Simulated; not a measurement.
Input:

Input:
```yaml
crystal:
  lattice:
    - [0.0, 3.1675418156, 3.1675418156]
    - [3.1675418156, 0.0, 3.1675418156]
    - [3.1675418156, 3.1675418156, 0.0]
  atoms:
    - { symbol: Ga, position: [0.25, 0.25, 0.25] }
    - { symbol: Bi, position: [0.0, 0.0, 0.0] }
kpoints:
  mp_grid: { grid: [11, 11, 11] }
basis: { xc_grid: 2 }
hamiltonian:
  xc: pbesol
  pseudopotentials: { kind: paw }
scf:
  occupations: { method: gaussian, width: 0.1 }
relax:
  f_tol: 0.002
  max_steps: 60
  cell: { stress_tol: 0.008 }
output: { eigenvalues: true }
```

Output (shortened):

```
Pseudopotential: Ga, paw, valence charge 13
Pseudopotential: Bi, paw, valence charge 15
Functional definition: PBEsol
Crystal: 2 atoms, lattice volume = 63.562 Å³
Basis set: ecut = 420 eV, 1243 PW (Γ), exchange–correlation on 60×60×60 points (8 copies of the dense FFT grid, shifted against one another)
Bands: 18, of which v1, the nominal top of the filled ones, is band 14 counted from 1 (13 counted from 0)
Symmetry: 24 space group operations
Space group: F-43m (ITA 216), of the structure as read, at distance tolerance 4.0e-5 Å
k-points: 56 of 1331 (time reversal used)
SCF iter   1: F=—  HF=-15985.101878 eV  |F-HF|=—  |Δ(HF+E_count)|=         —  Δρ=2.35e-3  dr2=6.11e-3  ethr=1.77e-3  ⟨swp⟩=5.6  Hψ=5016  notcnv=0
preconditioner: auto → Kerker (q_TF=auto, 2.380 Å⁻¹)
SCF iter   2: F=—  HF=-15985.100364 eV  |F-HF|=—  |Δ(HF+E_count)|=   1.51e-3  Δρ=1.47e-3  dr2=3.27e-3  ethr=2.18e-5  ⟨swp⟩=2.1  Hψ=1873  notcnv=0
SCF iter   3: F=—  HF=-15985.100447 eV  |F-HF|=—  |Δ(HF+E_count)|=   8.30e-5  Δρ=8.44e-4  dr2=8.94e-4  ethr=1.17e-5  ⟨swp⟩=2.2  Hψ=1590  notcnv=0
SCF iter   4: F=—  HF=-15985.100351 eV  |F-HF|=—  |Δ(HF+E_count)|=   9.66e-5  Δρ=4.33e-4  dr2=1.46e-4  ethr=3.19e-6  ⟨swp⟩=2.0  Hψ=1512  notcnv=0
SCF iter   5: F=—  HF=-15985.100460 eV  |F-HF|=—  |Δ(HF+E_count)|=   1.09e-4  Δρ=1.82e-4  dr2=1.53e-5  ethr=5.22e-7  ⟨swp⟩=2.0  Hψ=1793  notcnv=0
SCF iter   6: F=—  HF=-15985.100452 eV  |F-HF|=—  |Δ(HF+E_count)|=   7.92e-6  Δρ=4.89e-5  dr2=1.70e-6  ethr=5.45e-8  ⟨swp⟩=2.0  Hψ=1793  notcnv=0
SCF iter   7: F=—  HF=-15985.100456 eV  |F-HF|=—  |Δ(HF+E_count)|=   3.57e-6  Δρ=1.32e-5  dr2=1.27e-7  ethr=6.07e-9  ⟨swp⟩=3.0  Hψ=1564  notcnv=0
SCF iter   8: F=-15985.100456 eV  HF=-15985.100456 eV  |F-HF|=1.58e-8  |Δ(HF+E_count)|=   4.12e-7  Δρ=3.04e-6  dr2=1.15e-8  ethr=3.57e-10  ⟨swp⟩=6.0  Hψ=4181  notcnv=0
SCF 1 converged in 8 iterations: F = -15985.100456 eV  dr2 = 1.15e-8
relax step   1: F+E_penalty+E_count = -15985.10045596 eV  Δ(F+E_penalty+E_count) = +0.000e0 eV  max|allowed force component| = 1.480e-16 eV/Å  Δτ_max = 0.0000 Å  P = -0.045 GPa  Ω = 63.562 Å³  (8 SCF iters, dr2 threshold 1.00e-7 eV, accepted)
Crystal: 2 atoms, lattice volume = 63.462 Å³
iter 1 solved again at ethr=6.25e-9 eV; its pass at ethr=3.10e-3 eV (dr2=1.75e-6 eV) is discarded
SCF iter   1: F=—  HF=-15985.100482 eV  |F-HF|=—  |Δ(HF+E_count)|=         —  Δρ=4.54e-5  dr2=1.67e-6  ethr=6.25e-9  ⟨swp⟩=3.0  Hψ=5884  notcnv=0
preconditioner: auto → Kerker (q_TF=auto, 2.380 Å⁻¹)
SCF iter   2: F=—  HF=-15985.100480 eV  |F-HF|=—  |Δ(HF+E_count)|=   2.68e-6  Δρ=2.99e-5  dr2=8.35e-7  ethr=5.96e-9  ⟨swp⟩=1.0  Hψ=1008  notcnv=0
SCF iter   3: F=—  HF=-15985.100480 eV  |F-HF|=—  |Δ(HF+E_count)|=   4.64e-8  Δρ=6.87e-6  dr2=7.43e-8  ethr=2.98e-9  ⟨swp⟩=1.9  Hψ=1466  notcnv=0
SCF iter   4: F=—  HF=-15985.100480 eV  |F-HF|=—  |Δ(HF+E_count)|=   3.17e-8  Δρ=4.45e-6  dr2=1.34e-8  ethr=2.65e-10  ⟨swp⟩=2.0  Hψ=1512  notcnv=0
SCF iter   5: F=-15985.100480 eV  HF=-15985.100480 eV  |F-HF|=4.17e-10  |Δ(HF+E_count)|=   1.15e-9  Δρ=1.66e-6  dr2=2.66e-9  ethr=1.82e-11  ⟨swp⟩=5.0  Hψ=3818  notcnv=0
SCF 2 converged in 5 iterations: F = -15985.100480 eV  dr2 = 2.66e-9
relax step   2: F+E_penalty+E_count = -15985.10047959 eV  Δ(F+E_penalty+E_count) = -2.363e-5 eV  max|allowed force component| = 6.939e-17 eV/Å  Δτ_max = 0.0000 Å  P = +0.020 GPa  Ω = 63.462 Å³  energy of the carried Pulay correction = +1.588e-5 eV  (5 SCF …
Crystal: 2 atoms, lattice volume = 63.493 Å³
iter 1 solved again at ethr=5.38e-10 eV; its pass at ethr=3.10e-3 eV (dr2=1.51e-7 eV) is discarded
SCF iter   1: F=—  HF=-15985.100479 eV  |F-HF|=—  |Δ(HF+E_count)|=         —  Δρ=1.46e-5  dr2=1.52e-7  ethr=5.38e-10  ⟨swp⟩=3.0  Hψ=5922  notcnv=0
preconditioner: auto → Kerker (q_TF=auto, 2.380 Å⁻¹)
SCF iter   2: F=—  HF=-15985.100477 eV  |F-HF|=—  |Δ(HF+E_count)|=   2.58e-6  Δρ=9.37e-6  dr2=7.18e-8  ethr=5.38e-10  ⟨swp⟩=1.0  Hψ=1008  notcnv=0
SCF iter   3: F=—  HF=-15985.100477 eV  |F-HF|=—  |Δ(HF+E_count)|=   5.81e-9  Δρ=2.64e-6  dr2=7.10e-9  ethr=2.57e-10  ⟨swp⟩=2.1  Hψ=1767  notcnv=0
SCF iter   4: F=—  HF=-15985.100477 eV  |F-HF|=—  |Δ(HF+E_count)|=   1.35e-9  Δρ=1.56e-6  dr2=3.43e-9  ethr=2.53e-11  ⟨swp⟩=2.0  Hψ=1290  notcnv=0
SCF iter   5: F=-15985.100477 eV  HF=-15985.100477 eV  |F-HF|=2.04e-10  |Δ(HF+E_count)|=   1.03e-9  Δρ=6.34e-7  dr2=5.85e-10  ethr=3.69e-12  ⟨swp⟩=3.0  Hψ=3693  notcnv=0
SCF 3 converged in 5 iterations: F = -15985.100477 eV  dr2 = 5.85e-10
relax step   3: F+E_penalty+E_count = -15985.10047662 eV  Δ(F+E_penalty+E_count) = +2.978e-6 eV  max|allowed force component| = 6.014e-17 eV/Å  Δτ_max = 0.0000 Å  P =  0.000 GPa  Ω = 63.493 Å³  energy of the carried Pulay correction = +1.095e-5 eV  (5 SCF …
Crystal: 2 atoms, lattice volume = 63.493 Å³
iter 1 solved again at ethr=1.13e-7 eV; its pass at ethr=3.10e-3 eV (dr2=3.15e-5 eV) is discarded
SCF iter   1: F=—  HF=-15985.100470 eV  |F-HF|=—  |Δ(HF+E_count)|=         —  Δρ=1.20e-6  dr2=6.42e-10  ethr=1.13e-7  ⟨swp⟩=3.5  Hψ=7724  notcnv=0
preconditioner: auto → Kerker (q_TF=auto, 2.380 Å⁻¹)
SCF iter   2: F=—  HF=-15985.100470 eV  |F-HF|=—  |Δ(HF+E_count)|=   4.13e-7  Δρ=9.29e-7  dr2=6.90e-10  ethr=2.29e-12  ⟨swp⟩=3.9  Hψ=2855  notcnv=0
SCF iter   3: F=—  HF=-15985.100470 eV  |F-HF|=—  |Δ(HF+E_count)|=  3.27e-11  Δρ=5.38e-7  dr2=3.47e-10  ethr=2.29e-12  ⟨swp⟩=2.0  Hψ=1288  notcnv=0
SCF iter   4: F=—  HF=-15985.100470 eV  |F-HF|=—  |Δ(HF+E_count)|=  7.46e-11  Δρ=2.17e-7  dr2=4.88e-11  ethr=1.24e-12  ⟨swp⟩=2.5  Hψ=1573  notcnv=0
SCF iter   5: F=—  HF=-15985.100470 eV  |F-HF|=—  |Δ(HF+E_count)|=  1.82e-12  Δρ=1.70e-7  dr2=1.86e-11  ethr=1.74e-13 (applied; sched 1.00e-12)  ⟨swp⟩=2.1  Hψ=1469  notcnv=0
SCF iter   6: F=—  HF=-15985.100470 eV  |F-HF|=—  |Δ(HF+E_count)|=  7.28e-12  Δρ=3.56e-8  dr2=1.14e-12  ethr=6.66e-14 (applied; sched 1.00e-12)  ⟨swp⟩=2.3  Hψ=1476  notcnv=0
SCF iter   7: F=-15985.100470 eV  HF=-15985.100470 eV  |F-HF|=7.28e-12  |Δ(HF+E_count)|=  3.64e-12  Δρ=1.26e-8  dr2=1.38e-13  ethr=1.00e-12  ⟨swp⟩=5.1  Hψ=3806  notcnv=0
SCF 4 converged in 7 iterations: F = -15985.100470 eV  dr2 = 1.38e-13
relax step   4: F+E_penalty+E_count = -15985.10046979 eV  Δ(F+E_penalty+E_count) = +6.831e-6 eV  max|allowed force component| = 4.163e-17 eV/Å  Δτ_max = 0.0000 Å  P =  0.000 GPa  Ω = 63.493 Å³  stress off target by 9.69e-5 GPa  SCF on the basis re-selected at …
basis re-selected at this cell: Δ(F+E_penalty+E_count) = +6.831e-6 eV, ΔP =  0.000 GPa vs the last step
the relaxation is at rest under the 24 symmetry operations that the run kept from its start: a minimum is not shown …
SCF converged after 7 iterations
Stability not checked: this state was not tested for a lower state beside it, because too few of the mixer's solves of this state at the end of the SCF gave a …
Free energy (F): -15985.100470 eV
Harris-Foulkes:  -15985.100470 eV  (|F-HF|=7.28e-12)
Internal energy: -15985.099052 eV  (E = F + TS)
E sigma→0 (E₀):  -15985.099761 eV
Entropy (-TS):   -0.001418 eV (-0.709 meV/atom)
Fermi energy:    7.508174 eV
--- Per-component energies (eV) ---
  E_band       = -206.062583
  E_kinetic    = 418.700434
  E_local      = -3896.797868  (includes V_loc(G=0)·N_el)
  E_nonlocal   = 985.046211
  E_hartree    = 1592.061299
  E_xc         = -217.795370
  E_vxc        = -201.022258  (∫ρ·V_xc dr)
  E_paw        = -12457.937369  (= ΣΔE_a)
  E_vpaw       = -696.111111  (= ΣTr[D̂ρ^β])
  E_aug_tail   = -0.000576  (compensation charges beyond the density's cutoff)
  E_ewald      = -2409.328542
  E_core_change = 0.952730  (= ΣΔE_core)
  E_smearing   = -0.001418  (= −TS)
  E_closure    =  0.000000  (closes the sum)
  Σ components = -15985.100470   (vs F -15985.100470, Δ=0.00e0)
  [band-id]    e_kinetic+e_local+e_nonlocal+2·e_hartree+e_vxc+e_vpaw+e_augmentation_tail = -206.062569   (vs E_band -206.062583, Δ=1.38e-5)
--- Forces (eV/Å), atoms counted from 1 ---
  atom   1  Ga     0.00000000     0.00000000     0.00000000
  atom   2  Bi     0.00000000     0.00000000     0.00000000
  max |Σ_I F_I| component: 4.63e-17 eV/Å
--- Stress (GPa, compression-positive) ---
       -0.000097       0.000000       0.000000
        0.000000      -0.000097       0.000000
        0.000000       0.000000      -0.000097
  P = ⅓ Tr σ = -0.0001 GPa (-0.001 kbar)
--- Band table (eV; the first three rows and the last of 56) ---
  k-point 0: bands = ["-15.0249", "-15.0249", "-15.0249", "-14.9867", "-14.9867", "-7.4869", "-7.4869", "-7.4869", "-7.4478", "-7.4478", "-4.7161", "5.8208", "7.6578", "7.6578", "7.6578", "10.3202", "10.3202", "10.3202"]
  k-point 1: bands = ["-15.0248", "-15.0243", "-15.0243", "-14.9865", "-14.9865", "-7.4905", "-7.4860", "-7.4860", "-7.4480", "-7.4480", "-4.6455", "5.1719", "7.5168", "7.5168", "7.8694", "10.4799", "10.5074", "10.5074"]
  k-point 2: bands = ["-15.0247", "-15.0227", "-15.0227", "-14.9861", "-14.9861", "-7.4999", "-7.4839", "-7.4839", "-7.4485", "-7.4485", "-4.4428", "3.9967", "7.2098", "7.2098", "7.8394", "10.9003", "10.9003", "11.2452"]
  k-point 55: bands = ["-15.0247", "-15.0189", "-15.0100", "-14.9880", "-14.9811", "-7.5439", "-7.4703", "-7.4686", "-7.4523", "-7.4509", "-3.0454", "1.0667", "4.3069", "4.8864", "10.3713", "11.4426", "12.1092", "12.4228"]
--- Relaxed structure (3 steps of the walk, 3 accepted, 1 SCFs on fresh bases) ---
  F+E_penalty+E_count = -15985.10046979 eV   max|allowed force component| = 4.163e-17 eV/Å   (the final SCF, on the basis selected at the relaxed cell)
  cell:  # Å, volume = 63.4932 Å³
    - [0.0, 3.1664003102534064, 3.1664003102534064]
    - [3.1664003102534064, 0.0, 3.1664003102534064]
    - [3.1664003102534064, 3.1664003102534064, 0.0]
  atoms:
    - { symbol: Ga, position: [0.25, 0.25, 0.25] }
    - { symbol: Bi, position: [0.0, 0.0, 0.0] }
```

Cost: roughly 30 core-seconds on shared cores.

The workflow started from a Materials Project entry (that database holds measured and hypothetical structures alike); the Crystallography Open Database copy checked does not list it. The structure is zincblende GaBi, a hypothetical III–V compound that is not known in bulk. Whether it is the stable phase at ambient conditions was not checked. The cell was relaxed with PBEsol under the symmetry of its start; its stability against distortions is not shown here. Scalar-relativistic: spin–orbit coupling is off unless named, which matters more the heavier the elements.

Potentials: the later of the program's two PAW sets.

The program is a plane-wave DFT code.
